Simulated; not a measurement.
Input:

Input:
```yaml
crystal:
  lattice:
    - [2.3688868576, -3.7327409562, 0.0]
    - [2.3688868576, 3.7327409562, 0.0]
    - [0.0, 0.0, 13.9017829706]
  atoms:
    - { symbol: Hg, position: [0.6533658156, 0.3466341844, 0.0010370052] }
    - { symbol: Hg, position: [0.3466341844, 0.6533658156, 0.5010370052] }
    - { symbol: I, position: [0.6029682555, 0.3970317445, 0.6332082429] }
    - { symbol: I, position: [0.3970317445, 0.6029682555, 0.1332082429] }
    - { symbol: I, position: [0.0895377908, 0.9104622092, 0.3690447519] }
    - { symbol: I, position: [0.9104622092, 0.0895377908, 0.8690447519] }
kpoints:
  mp_grid: { grid: [7, 7, 2] }
hamiltonian:
  xc: r2scan
  dispersion: d4
  pseudopotentials: { kind: paw }
scf:
  occupations: { method: gaussian, width: 0.01 }
relax:
  f_tol: 0.01
  max_steps: 60
  cell: { stress_tol: 0.004 }
output: { eigenvalues: true }
```

Output (shortened):

```
Pseudopotential: Hg, paw, valence charge 20
Pseudopotential: I, paw, valence charge 17
Functional definition: r2SCAN
Crystal: 6 atoms, lattice volume = 245.851 Å³
Basis set: ecut = 500 eV, 6219 PW (Γ), exchange–correlation on 144×144×432 points (64 copies of the dense FFT grid, shifted against one another)
Bands: 65, of which v1, the nominal top of the filled ones, is band 54 counted from 1 (53 counted from 0)
Symmetry: 4 space group operations
Space group: Cmc21 (ITA 36), of the structure as read, at distance tolerance 6.3e-5 Å
k-points: 32 of 98
SCF 1 converged in 7 iterations: F = -57770.566667 eV  dr2 = 6.45e-8
relax step   1: F+E_penalty+E_count = -57770.56666744 eV  Δ(F+E_penalty+E_count) = +0.000e0 eV  max|allowed force component| = 1.121e-2 eV/Å  Δτ_max = 0.0000 Å  P = -0.022 GPa  Ω = 245.851 Å³  (7 SCF iters, dr2 threshold 1.00e-7 eV, accepted)
Crystal: 6 atoms, lattice volume = 245.774 Å³
SCF 2 converged in 7 iterations: F = -57770.566735 eV  dr2 = 1.14e-9
relax step   2: F+E_penalty+E_count = -57770.56673497 eV  Δ(F+E_penalty+E_count) = -6.753e-5 eV  max|allowed force component| = 7.112e-3 eV/Å  Δτ_max = 0.0169 Å  P = -0.012 GPa  Ω = 245.774 Å³  energy of the carried Pulay correction = +1.401e-5 eV  (7 SCF …
Crystal: 6 atoms, lattice volume = 245.777 Å³
SCF 3 converged in 7 iterations: F = -57770.566758 eV  dr2 = 5.01e-10
relax step   3: F+E_penalty+E_count = -57770.56675843 eV  Δ(F+E_penalty+E_count) = -2.346e-5 eV  max|allowed force component| = 7.784e-3 eV/Å  Δτ_max = 0.0098 Å  P = +0.029 GPa  Ω = 245.777 Å³  energy of the carried Pulay correction = +1.338e-5 eV  (7 SCF …
Crystal: 6 atoms, lattice volume = 245.861 Å³
Basis set: ecut = 500 eV, 6227 PW (Γ), exchange–correlation on 144×144×432 points (64 copies of the dense FFT grid, shifted against one another)
SCF 4 converged in 5 iterations: F = -57770.566767 eV  dr2 = 7.63e-10
relax step   4: F+E_penalty+E_count = -57770.56676665 eV  Δ(F+E_penalty+E_count) = -8.219e-6 eV  max|allowed force component| = 4.817e-4 eV/Å  Δτ_max = 0.0010 Å  P = +0.001 GPa  Ω = 245.861 Å³  energy of the carried Pulay correction = -1.676e-6 eV  (5 SCF …
Crystal: 6 atoms, lattice volume = 245.861 Å³
SCF 5 converged in 7 iterations: F = -57770.566766 eV  dr2 = 9.81e-14
relax step   5: F+E_penalty+E_count = -57770.56676604 eV  Δ(F+E_penalty+E_count) = +6.063e-7 eV  max|allowed force component| = 4.824e-4 eV/Å  Δτ_max = 0.0000 Å  P = +0.001 GPa  Ω = 245.861 Å³  stress off target by 4.04e-3 GPa  SCF on the basis re-selected at …
Crystal: 6 atoms, lattice volume = 245.899 Å³
SCF 6 converged in 6 iterations: F = -57770.566760 eV  dr2 = 1.21e-11
relax step   6: F+E_penalty+E_count = -57770.56676036 eV  Δ(F+E_penalty+E_count) = +5.688e-6 eV  max|allowed force component| = 2.483e-4 eV/Å  Δτ_max = 0.0005 Å  P = +0.000 GPa  Ω = 245.899 Å³  energy of the carried Pulay correction = -7.094e-6 eV  (6 SCF …
Crystal: 6 atoms, lattice volume = 245.955 Å³
SCF 7 converged in 9 iterations: F = -57770.566752 eV  dr2 = 3.20e-14
relax step   7: F+E_penalty+E_count = -57770.56675169 eV  Δ(F+E_penalty+E_count) = +8.665e-6 eV  max|allowed force component| = 3.277e-4 eV/Å  Δτ_max = 0.0009 Å  P = -0.001 GPa  Ω = 245.955 Å³  energy of the carried Pulay correction = -1.754e-5 eV  (9 SCF iters, accepted)
Crystal: 6 atoms, lattice volume = 245.965 Å³
SCF 8 converged in 9 iterations: F = -57770.566751 eV  dr2 = 9.74e-14
relax step   8: F+E_penalty+E_count = -57770.56675057 eV  Δ(F+E_penalty+E_count) = +1.121e-6 eV  max|allowed force component| = 3.141e-4 eV/Å  Δτ_max = 0.0009 Å  P = -0.002 GPa  Ω = 245.965 Å³  energy of the carried Pulay correction = -1.976e-5 eV  (9 SCF iters, accepted)
Crystal: 6 atoms, lattice volume = 245.941 Å³
SCF 9 converged in 9 iterations: F = -57770.566755 eV  dr2 = 1.19e-13
relax step   9: F+E_penalty+E_count = -57770.56675539 eV  Δ(F+E_penalty+E_count) = -4.821e-6 eV  max|allowed force component| = 2.236e-4 eV/Å  Δτ_max = 0.0009 Å  P = -0.001 GPa  Ω = 245.941 Å³  energy of the carried Pulay correction = -1.591e-5 eV  (9 SCF iters, accepted)
Crystal: 6 atoms, lattice volume = 245.941 Å³
SCF 10 converged in 7 iterations: F = -57770.566767 eV  dr2 = 1.55e-14
relax step  10: F+E_penalty+E_count = -57770.56676747 eV  Δ(F+E_penalty+E_count) = -1.207e-5 eV  max|allowed force component| = 2.230e-4 eV/Å  Δτ_max = 0.0000 Å  P = -0.001 GPa  Ω = 245.941 Å³  stress off target by 2.22e-3 GPa  SCF on the basis re-selected at …
SCF converged after 7 iterations
Stability not checked: this state was not tested for a lower state beside it, because too few of the mixer's solves of this state at the end of the SCF gave a …
Free energy (F): -57770.566767 eV
Harris-Foulkes:  -57770.566767 eV  (|F-HF|=1.46e-11)
Internal energy: -57770.566767 eV  (E = F + TS)
E sigma→0 (E₀):  -57770.566767 eV
Fermi energy:    5.836948 eV
--- Per-component energies (eV) ---
  E_band       = -2770.408305
  E_kinetic    = 1958.424944
  E_local      = -16230.504802  (includes V_loc(G=0)·N_el)
  E_nonlocal   = -213.543644
  E_hartree    = 7702.181406
  E_xc         = -896.600006
  E_vxc        = -1133.526973  (∫ρ·V_xc dr)
  E_paw        = -39296.652380  (= ΣΔE_a)
  E_vpaw       = -2628.417188  (= ΣTr[D̂ρ^β])
  E_aug_tail   = 0.000674  (compensation charges beyond the density's cutoff)
  E_vtau       = 72.795867  (kinetic-family band-sum trace: ∫τ·v_τ [+ j·A + Jᵃ·Aᵃ] dr)
  E_ewald      = -10793.200592
  E_disp       = -0.666723  (pairwise vdW)
  E_core_change = -0.005643  (= ΣΔE_core)
  E_smearing   =  0.000000  (= −TS)
  E_closure    = 0.000000  (closes the sum)
  Σ components = -57770.566767   (vs F -57770.566767, Δ=0.00e0)
--- Forces (eV/Å), atoms counted from 1 ---
  atom   1  Hg     0.00000000    -0.00010467    -0.00008999
  atom   2  Hg     0.00000000     0.00010467    -0.00008999
  atom   3  I      0.00000000    -0.00022303     0.00018503
  atom   4  I      0.00000000     0.00022303     0.00018503
  atom   5  I      0.00000000     0.00004604    -0.00009507
  atom   6  I      0.00000000    -0.00004604    -0.00009507
  max |Σ_I F_I| component: 7.40e-8 eV/Å
--- Stress (GPa, compression-positive) ---
       -0.002217       0.000000       0.000000
        0.000000       0.000062       0.000000
        0.000000       0.000000      -0.001667
  P = ⅓ Tr σ = -0.0013 GPa (-0.013 kbar)
--- Band table (eV; the first three rows and the last of 32) ---
  k-point 0: bands = ["-111.4854", "-111.4854", "-59.4582", "-59.4582", "-59.2827", "-59.2827", "-59.2727", "-59.2727", "-40.1806", "-40.1805", "-40.1709", "-40.1708", "-40.1173", "-40.1173", "-40.1073", "-40.1073", "-40.1035", "-40.1035", "-40.0992", …
  k-point 1: bands = ["-111.4854", "-111.4854", "-59.4582", "-59.4582", "-59.2827", "-59.2827", "-59.2727", "-59.2727", "-40.1806", "-40.1806", "-40.1708", "-40.1708", "-40.1173", "-40.1173", "-40.1073", "-40.1073", "-40.1035", "-40.1035", "-40.0992", …
  k-point 2: bands = ["-111.4854", "-111.4854", "-59.4582", "-59.4582", "-59.2827", "-59.2827", "-59.2727", "-59.2727", "-40.1806", "-40.1805", "-40.1709", "-40.1708", "-40.1173", "-40.1173", "-40.1073", "-40.1073", "-40.1034", "-40.1034", "-40.0992", …
  k-point 31: bands = ["-111.4854", "-111.4854", "-59.4583", "-59.4583", "-59.2828", "-59.2828", "-59.2727", "-59.2727", "-40.1806", "-40.1806", "-40.1709", "-40.1709", "-40.1171", "-40.1171", "-40.1071", "-40.1071", "-40.1032", "-40.1032", "-40.0990", …
--- Relaxed structure (8 steps of the walk, 8 accepted, 2 SCFs on fresh bases) ---
  F+E_penalty+E_count = -57770.56676747 eV   max|allowed force component| = 2.230e-4 eV/Å   (the final SCF, on the basis selected at the relaxed cell)
  cell:  # Å, volume = 245.9407 Å³
    - [2.3673528795273864, -3.7348133503887984, 0.0]
    - [2.3673528795273864, 3.7348133503887984, 0.0]
    - [1.479213230863064e-19, 0.0, 13.90812038811975]
  atoms:
    - { symbol: Hg, position: [0.653879123130913, 0.346120876869087, 0.0010049627466928559] }
    - { symbol: Hg, position: [0.346120876869087, 0.653879123130913, 0.501004962746693] }
    - { symbol: I, position: [0.6013021922851683, 0.39869780771483165, 0.6334242694300376] }
    - { symbol: I, position: [0.39869780771483165, 0.6013021922851683, 0.13342426943003738] }
    - { symbol: I, position: [0.08996886065298854, 0.9100311393470115, 0.3688607678232699] }
    - { symbol: I, position: [0.9100311393470115, 0.08996886065298854, 0.8688607678232702] }
```

Cost: about 9 core-minutes (a rough figure) on shared cores.

Space group Cmc2_1. The first step of the workflow began from a Materials Project structure, measured or hypothetical; the Crystallography Open Database files this formula in space group No. 36, but the cells were not matched. Whether it is the stable phase at ambient conditions was not checked. The cell was relaxed with r²SCAN+D4 under the symmetry of its start; its stability against distortions is not shown here. Spin–orbit coupling is left out wherever it is not named.

Potentials: the later of the program's two PAW sets.

The program is a plane-wave DFT code.
